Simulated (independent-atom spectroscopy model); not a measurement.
Microprobe k-ratios of La₃Ni₂B₂N₃

Material: La₃Ni₂B₂N₃, density 6.904 g/cm³ (from a cell in the Crystallography Open Database). k-ratios are calculated against notional pure-element standards by Monte Carlo with 8000 tracks; absorption is included, secondary fluorescence is not, and H to Be give no line. Absorption of lines under 1 keV comes from tables that are poor there, so their k-ratios are uncertain by tens of per cent; lines near an edge of the matrix are ill-defined too.

Beam 15 keV at normal incidence, take-off angle 52.5°.

```tsv
line	mass share (%)	k-ratio	k / mass fraction	escaping fraction	mean depth (nm)
La Lα	69.7	0.632	0.91	0.95	210
Ni Kα	19.6	0.214	1.09	0.96	170
B Kα	3.6	0.0300	0.83	0.21	290
N Kα	7.0	0.0451	0.64	0.30	280
```

Run: 0.95 s of CPU time on 1 thread of Intel(R) Xeon(R) Processor @ 2.60GHz (shared host), peak memory 0.87 GiB. The time includes the standards where they had not yet been cached.
